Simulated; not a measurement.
ScCu: stiffness from a series of strains

```xyz
2
Lattice="3.2560 0.0000 0.0000 0.0000 3.2560 0.0000 0.0000 0.0000 3.2560" Properties=species:S:1:pos:R:3 pbc="T T T"
Sc    1.6280    1.6280    1.6280
Cu    0.0000    0.0000    0.0000
```

Atom numbers follow the list: Sc1, Cu2.

The cell comes from COD entry 1523972, which wasn't checked; take it as a given geometry.

Computed with an electronic-structure code, DFT, LDA, all-electron LAPW, scalar-relativistic.

Sampling and basis: a Γ-centred 11×11×11 k mesh, Fermi–Dirac smearing of 0.05 eV, basis error target 0.5 meV/atom, no spin polarisation.

The strain is applied along the Cartesian axes of the cell as listed (the other components stay zero). Fractional coordinates are held (clamped ions).

σ is the change of stress from the unstrained cell, whose pressure is -7.60 GPa (positive in compression); in σ tension is positive, so slopes are stress–strain coefficients at that pressure. In a metal the k mesh adds noise.

Only quantities that a quadratic follows smoothly over the whole series are listed; rougher ones are left out.

```
εxx = εyy  σzz (GPa)  σxx (GPa)
  -0.0200      -2.75      -3.57
   0.0000       0.00       0.00
   0.0100       1.16       1.53
   0.0200       2.14       2.94
```

Question: Fit the series and read off the stiffness at zero strain.

Answer: Least-squares fits y = p0 + p1 x + p2 x² to the rows give σzz (GPa): p1 = 122, p2 = -780; σxx (GPa): p1 = 163, p2 = -770. So 2 C12 = 122 GPa and C11 + C12 = 163 GPa.

Question: One run, at εxx = εyy = -0.0100, is withheld. Predict its row.

Answer: The fits give -1.30, -1.71; the run gave -1.31, -1.69.

Cost: 5 timed runs behind this (inputs of 2 atoms) took 13 to 22 s of wall time each (median 21 s), on one thread of Intel Xeon Platinum 8488C (Sapphire Rapids). Launch command: `dft run input.yaml --threads 1 --pin off --max-ram 3072MiB --backend cpu --events-out ev --progress --plain --runs-dir out`. The hosts were shared, so the times are rough. The program was a development build.
